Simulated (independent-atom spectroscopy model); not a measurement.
# BaV₂O₆: ion backscattering

Material: BaV₂O₆, density 3.882 g/cm³ (from a DFT-relaxed cell). Calculated for a thin film: kinematic factor at the mean atomic weight, Rutherford cross section in the laboratory frame with L'Ecuyer screening, area = atoms × cross section. Energy loss, isotope splitting and nuclear resonances are left out, resolution is ideal, and atoms about as light as the ion give no peak.

Conditions: 1.5 MeV ⁴He ions, scattering angle 170°.

| energy (keV) | assignment | relative intensity | kinematic factor | cross section (b/sr) |
| --- | --- | --- | --- | --- |
| 544 | O | 10.9 | 0.3625 | 0.132 |
| 1097 | V | 33.7 | 0.7316 | 1.22 |
| 1336 | Ba | 100.0 | 0.8907 | 7.22 |

Q: How do the shares of the listed intensity compare with the atomic fractions?

A: Ba: 69.1 % of the intensity, 11.1 % of the atoms; V: 23.3 % of the intensity, 22.2 % of the atoms; O: 7.6 % of the intensity, 66.7 % of the atoms. The Rutherford cross section grows roughly as Z².
